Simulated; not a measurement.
# All-electron card of Sr₂CuO₃

```yaml
crystal:
  lattice:
    - [-1.75833, 1.96398, 6.30796]
    - [1.75833, -1.96398, 6.30796]
    - [1.75833, 1.96398, -6.30796]
  atoms:
    - { symbol: Sr, position: [0.14693, 0.64693, 0.50000] }
    - { symbol: Sr, position: [0.85307, 0.35307, 0.50000] }
    - { symbol: Cu, position: [0.50000, 0.00000, 0.50000] }
    - { symbol: O, position: [0.00000, 0.00000, 0.00000] }
    - { symbol: O, position: [0.34582, 0.84582, 0.50000] }
    - { symbol: O, position: [0.65418, 0.15418, 0.50000] }
```

Atom numbers follow the list: Sr1, Sr2, Cu3, O4, O5, O6.

Structure from Materials Project entry mp-5456 (possibly hypothetical), not relaxed further.

Levels of theory: DFT, PBEsol, all-electron LAPW, scalar-relativistic; DFT, PBEsol, PAW with the program's default frozen-core files, scalar-relativistic.

For LAPW: a Γ-centred 12×12×12 k mesh, Fermi–Dirac smearing of 0.05 eV, basis error target 1 meV/atom, no spin polarisation. PAW takes a cutoff of 420 eV at this cell (files made with PBE, cores remade for this functional). The runs share mesh, smearing and spin set-up. Values come from LAPW unless marked.

| Quantity | Value |
| --- | --- |
| Pressure at this cell | -2.51 GPa |
| Band gap | none: with an odd electron count and no spin polarisation the bands can't all be full, a metal in this set-up (spin order or a larger cell could open a gap) |
| Stress xx, yy, zz (compression positive) | -2.11, -2.26, -3.15 GPa |
| Largest force | 0.063 eV/Å on Sr1 |
| Density of states at the Fermi level (0.2 eV bin) | 0.73 states/eV per cell |
| Löwdin charges (with 0.73 e of the cell spilling out of the atomic basis, so their sizes and signs hang on that basis) | Sr1 1.66, Cu3 0.92, O4 -1.12, O5 -1.19 e |
| Bader charges (from the PAW run) | Sr1 +1.51, Cu3 +0.82, O4 -1.21, O5 -1.31 e |
| Volume per atom | 14.52 Å³ |

Cost: of two timed runs behind this (inputs of 6 atoms), the shorter took 63 s of wall time and the longer 9.5 min, on 2 threads (processor not recorded). Launch command: `dft run input.yaml --threads 2 --pin off --max-ram 6144MiB --backend cpu --events-out ev --progress --plain --runs-dir out`. The program was a development build.
